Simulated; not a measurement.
Data:

PbO:
```xyz
4
Lattice="4.0343 0.0000 0.0000 0.0000 4.0343 0.0000 0.0000 0.0000 4.9952" Properties=species:S:1:pos:R:3 pbc="T T T"
Pb     2.0172     0.0000     1.1872
Pb     0.0000     2.0172     3.8080
O      0.0000     0.0000     0.0000
O      2.0172     2.0172     0.0000
```

This is the PBE+D3(BJ)-relaxed structure.

Task: All from PBE+D3(BJ) in a plane-wave PAW code, unless another level is named. Predict the Born charges (a third of the trace).

Result: Pb +2.87, O -2.87 e.

Task: What about the static dielectric constant ε0 (ions relaxed, cell fixed)?

Result: 21.2 (xx = yy), 8.95 (zz).

Task: Predict the Bader charges.

Result: Pb +1.16, O -1.16 e.

Task: Give the electronic dielectric constant ε∞ (DFPT).

Result: 6.82 (xx = yy), 6.11 (zz).

Space group P4/nmm. Symmetry was held in the PBE+D3(BJ) relaxation; phonons on a q-mesh show no instability. Scalar-relativistic: spin–orbit coupling is off unless named, which matters more the heavier the elements.

Potentials: the later of the program's two PAW sets.
